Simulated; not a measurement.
# Computed properties of TeO$_{2}$

TeO2:
```yaml
crystal:
  lattice:
    - [4.43441, 0.00000, 0.00000]
    - [0.00000, 4.88378, 0.00000]
    - [0.00000, 0.00000, 8.78168]
  atoms:
    - { symbol: Te, position: [0.38143, 0.03235, 0.60250] }
    - { symbol: Te, position: [0.11857, 0.96765, 0.10250] }
    - { symbol: Te, position: [0.88143, 0.46765, 0.39750] }
    - { symbol: Te, position: [0.61857, 0.53235, 0.89750] }
    - { symbol: O, position: [0.77393, 0.14321, 0.53986] }
    - { symbol: O, position: [0.72607, 0.85679, 0.03986] }
    - { symbol: O, position: [0.27393, 0.35679, 0.46014] }
    - { symbol: O, position: [0.22607, 0.64321, 0.96014] }
    - { symbol: O, position: [0.17069, 0.75321, 0.27508] }
    - { symbol: O, position: [0.32931, 0.24679, 0.77508] }
    - { symbol: O, position: [0.67069, 0.74679, 0.72492] }
    - { symbol: O, position: [0.82931, 0.25321, 0.22492] }
```

Space group P2_12_12_1 (No. 19); conventional cell a = 4.4344 Å, b = 4.8838 Å, c = 8.7817 Å, α = 90.00°, β = 90.00°, γ = 90.00°.

Method: the unnamed program at the r²SCAN level (PAW). The cell and atoms are relaxed at this level. Other levels are named where they apply.

**Cell and energy**

Volume per atom: 15.85 Å³
Density: 5.57 g/cm³
Formation energy from the elements (no fitted shifts): -1.03 eV/atom

**Electronic structure**

- Band gap: 3.50 eV (indirect)
- Valence-band maximum: on the Γ–X line, 23 % of the way from Γ (k = -0.115, 0.000, 0.000 in fractions of the reciprocal vectors)
- Conduction-band minimum: off the standard path, at k = (0.365, 0.312, 0.000) in fractions of the reciprocal vectors
- Smallest direct gap on the standard path: 3.72 eV
- Electron effective mass: 0.48, 0.79, 0.93 mₑ (principal values)
- Hole effective mass: 2.8, 3.5, 5.1 mₑ (principal values)
- HSE06 gap on the r²SCAN cell: 4.26 eV
- Gap with spin–orbit coupling: 3.37 eV

**Mechanics**

- Bulk modulus (Birch–Murnaghan fit): 26.7 GPa
- Pressure derivative B′: 7.2
- Elastic constants (relaxed ions, GPa): C11 = 59.2, C22 = 56.1, C33 = 50.8, C12 = 6.6, C13 = 8.4, C23 = 26.6, C44 = 46.2, C55 = 42.3, C66 = 28.3
- Mechanical stability: stable (all eigenvalues of C positive)
- Hill bulk and shear moduli: 27.6 and 28.9 GPa
- Young's modulus: 64.2 GPa
- Poisson's ratio: 0.11
- Debye temperature from the elastic constants: 295 K
- Piezoelectric stress constants (proper, relaxed ions, C/m²): e14 = -0.16, e25 = 0.53, e36 = 0.03

**Dielectric response**

Electronic dielectric constant ε∞ (DFPT): 4.43 (xx), 4.37 (yy), 4.85 (zz)
Static dielectric constant ε0 (ions relaxed, cell fixed): 10.7 (xx), 12.7 (yy), 22.3 (zz)
Born charges (a third of the trace): Te +4.48, O -2.26 to -2.22 e

**Phonons**

* **Highest zone-centre frequency (without LO–TO term)**: 814 cm⁻¹
* **Zone-centre stability**: no imaginary mode at Γ

**Charges**

Bader charges: Te +2.45, O -1.22 e

The first step of the workflow began from a Materials Project structure, measured or hypothetical; the Crystallography Open Database files this formula in space group No. 19, but the cells were not matched. Its standing as an ambient phase is unchecked. Symmetry was held in the r²SCAN relaxation. Signs of piezoelectric constants follow the polarity of the cell as given. The references are the lowest solids computed at this level, not always the standard phases (solids in place of the gases). Spin–orbit coupling is left out wherever it is not named.

Potentials: the earlier of the program's two PAW sets.
